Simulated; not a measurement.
A starting guess for Cs:

```xyz
1
Lattice="-3.0250 3.0250 3.0250 3.0250 -3.0250 3.0250 3.0250 3.0250 -3.0250" Properties=species:S:1:pos:R:3 pbc="T T T"
Cs     0.0000     0.0000     0.0000
```

Task: What pressure does the unnamed program at the r²SCAN+D4 level (PAW) find here?

Result: 0.2 GPa.

Task: Cell and atoms are relaxed under the start's symmetry. What changes?

Result: The volume grows by 9.5 % and the energy changes by -7 meV/atom; space group Im-3m. Structure at the end of this first relaxation, on a coarse k-mesh:
```xyz
1
Lattice="-3.1183 3.1183 3.1183 3.1183 -3.1183 3.1183 3.1183 3.1183 -3.1183" Properties=species:S:1:pos:R:3 pbc="T T T"
Cs     0.0000     0.0000     0.0000
```

Symmetry was held in the r²SCAN+D4 relaxation. The pairwise dispersion correction was not fitted to metals. Spin–orbit coupling is left out wherever it is not named.

Potentials: the earlier of the program's two PAW sets. The files were generated under PBE; for other functionals the program regenerates the frozen cores, and for LDA and PBEsol the local potential too.
